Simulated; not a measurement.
Given:

In2W:
```cif
data_In16W8
_chemical_formula_sum 'In16 W8'
_space_group_name_H-M_alt 'Fddd :1'
_space_group_IT_number 70
_space_group_name_Hall 'F 2 2 -1d'
_cell_length_a 5.45520
_cell_length_b 9.11105
_cell_length_c 9.61712
_cell_angle_alpha 90.000
_cell_angle_beta 90.000
_cell_angle_gamma 90.000
loop_
_atom_site_label
_atom_site_type_symbol
_atom_site_symmetry_multiplicity
_atom_site_Wyckoff_symbol
_atom_site_fract_x
_atom_site_fract_y
_atom_site_fract_z
_atom_site_occupancy
In1 In 16 f 0.00000 0.17279 0.00000 1
W1 W 8 b 0.50000 0.50000 0.50000 1
```
(The calculation used a cell of 6 atoms; values per cell refer to that cell.)

This is the PBE-relaxed structure.

**Question.** All from PBE in a plane-wave PAW code, unless another level is named. Estimate the formation energy from the elements (no fitted shifts).

**Answer.** 0.64 eV/atom.

**Question.** Next, the density of states at the Fermi level?

**Answer.** 0.50 states/eV per atom (mean over ±0.08 eV).

The start of the workflow was typed in or built on a structure type; neither database checked (COD, Materials Project) lists it. Whether it is the stable phase at ambient conditions was not checked. The cell was relaxed with PBE under the symmetry of its start; whether a distortion lowers the energy is not shown. No spin polarisation was allowed. Its formation energy is positive at this level, so the cell may be metastable or incomplete. The references are the lowest solids computed at this level, not always the standard phases. Scalar-relativistic: spin–orbit coupling is off unless named, which matters more the heavier the elements.

Potentials: the earlier of the program's two PAW sets.
